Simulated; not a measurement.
Reading a calculation: RaS (zincblende structure)

Level of theory: DFT, PBEsol, scalar-relativistic, no spin polarisation; plane waves to 600 eV with PAW datasets, 8×8×8 k-mesh, Gaussian smearing of 0.05 eV. The datasets are the program's generated set soft_2.

This is a trial structure: the heavier alkaline earths' oxides and chalcogenides take the rock-salt structure.

The relaxed structure (symmetry read at 0.01 Å). Symmetry: F-43m, No. 216, cubic system. The conventional cell has a = 7.139 Å, b = 7.139 Å, c = 7.139 Å, α = 90.00°, β = 90.00°, γ = 90.00°. Around Ra (site symmetry -43m) lie 4 S at 3.09 Å. S (site symmetry -43m) is surrounded by 4 Ra at 3.09 Å. (Shells end 15 % past the nearest neighbour.)

Results at this level of theory:

```
Volume                                                : 45.47 Å³/atom
Band gap                                              : 2.08 eV
Smallest direct gap                                   : 2.88 eV
Formation energy from the elements (0 K, uncorrected) : -1.71 eV/atom
Bulk modulus (Birch–Murnaghan)                        : 28 GPa
Pressure derivative B0′                               : 4.1
Shear modulus (Hill)                                  : 3.3 GPa
Young's modulus                                       : 9.6 GPa
Poisson's ratio                                       : 0.44
Elastically stable                                    : barely (least eigenvalue 2.6 GPa), so the shear moduli are uncertain
```

Should it be a metal or an insulator?

Formal charges Ra²⁺, S²⁻ balance and leave closed shells on every ion, so a band insulator is expected, and the gap is 2.08 eV.

It is indirect: 2.08 eV, against 2.88 eV for the smallest direct gap. Within 0.6 eV of the edges the projected states are 96 % S 3p at the top of the valence band and 77 % Ra 7s at the bottom of the conduction band. Crossing the gap moves an electron from the anion's filled p shell to the metal's empty orbitals, as in polar semiconductors.

How stiff is it, in energy terms?

B0·V0 = 27.5 GPa × 45.47 Å³ = 7.81 eV/atom sets the scale: near the minimum ΔE ≈ ½ B0 V0 x², with x = V/V0 − 1, and a pressure of 0.28 GPa squeezes the volume by about 1 %. At the ends of the curve: x = −4.0 % predicts 6.2 meV/atom and the run gives 6.7; x = +4.0 % predicts 6.3 meV/atom and the run gives 5.9. The curve is steeper than the parabola on the compressed side and flatter on the expanded side: the bulk modulus rises with pressure.

Which Debye temperature follows from the elastic moduli?

K = 28 GPa and G = 3.3 GPa (Hill). With a density of 4.712 g/cm³ (mean mass 129.0 u, 45.47 Å³/atom), K = 27.50 and G = 3.33 GPa from the unrounded constants, v_l = √((K + 4G/3)/ρ) = 2600 m/s and v_t = √(G/ρ) = 840 m/s. The mean [(1/v_l³ + 2/v_t³)/3]^(−1/3) is 960 m/s, and θ_D = (ħ/k_B)(6π²/V)^(1/3) v_m ≈ 80 K, with V the volume an atom.

Kohn–Sham gaps of semilocal functionals lie under measured ones, often by a third or more. For elements this heavy, spin–orbit coupling would shift levels and gaps; it isn't included here.

Wall times with 2 atoms in the input, where recorded: PBEsol single point (5 runs), 2 to 8.4 s each; PBEsol elastic-constant run, 43 s. They ran on 4 threads (processor not recorded). The times give a sense of scale, and aren't a controlled comparison. The program was a development build.
